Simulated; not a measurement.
K$_{2}$O:
```
CELL_PARAMETERS angstrom
      0.00000     3.09150     3.09150
      3.09150     0.00000     3.09150
      3.09150     3.09150     0.00000
ATOMIC_POSITIONS crystal
  K  0.75000 0.75000 0.75000
  K  0.25000 0.25000 0.25000
  O  0.00000 0.00000 0.00000
```

x, y and z are the axes in which the lattice vectors are written.

Question: Give the high-frequency dielectric tensor and the Born effective charge tensors of the independent atoms from DFPT, plane-wave PAW LDA.

Answer: 
ε∞:
```
3.23  0.00  0.00
0.00  3.23  0.00
0.00  0.00  3.23
```
Z* of atom 1 (K), rows: field, columns: displacement, in e:
```
1.01  0.00  0.00
0.00  1.01  0.00
0.00  0.00  1.01
```
Z* of atom 3 (O), rows: field, columns: displacement, in e:
```
-2.01   0.00   0.00
 0.00  -2.01   0.00
 0.00   0.00  -2.01
```

Space group Fm-3m (anti-fluorite). The cell was relaxed with LDA under the symmetry of its start.

Potentials: the later of the program's two PAW sets.
